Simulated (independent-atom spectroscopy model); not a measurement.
# CCl₂F₂: photoelectron survey

Material: CCl₂F₂, density 2.008 g/cm³ (from a DFT-relaxed cell). Peak areas are calculated for a homogeneous solid (computed cross sections, dipole angular factors, TPP-2M paths, tabulated binding energies of the elements, no chemical shifts). The TPP-2M gap parameter is set to 0, which shortens the paths if the solid is an insulator. At this photon energy non-dipole terms are ignored and TPP-2M is extrapolated. Listed are full shells bound by more than 14 eV, with kinetic energy above 150 eV and area above 1 % of the strongest (a doublet is listed only if both partners pass the cuts on binding and kinetic energy, and then whole if its stronger partner passes 1 %); Auger lines and the 2s levels of N, O and F are left out, and shallow levels are bands in real solids.

Conditions: photon energy 9251.7 eV, 54.7° between source and analyser.

Peaks as binding energy (eV) (assignment, relative intensity): 200.0 (Cl 2p3/2, 1.4), 202.0 (Cl 2p1/2, 0.73), 270.0 (Cl 2s, 9.1), 685.4 (F 1s, 9.9), 2822.0 (Cl 1s, 100.0).

Task: How do the shares of the listed intensity compare with the atomic fractions?

Result: Cl: 91.9 % of the intensity, 40.0 % of the atoms; F: 8.1 % of the intensity, 40.0 % of the atoms. Subshell cross sections and mean free paths differ from peak to peak. No peak is listed for C (not excited, outside the range or under the cut).
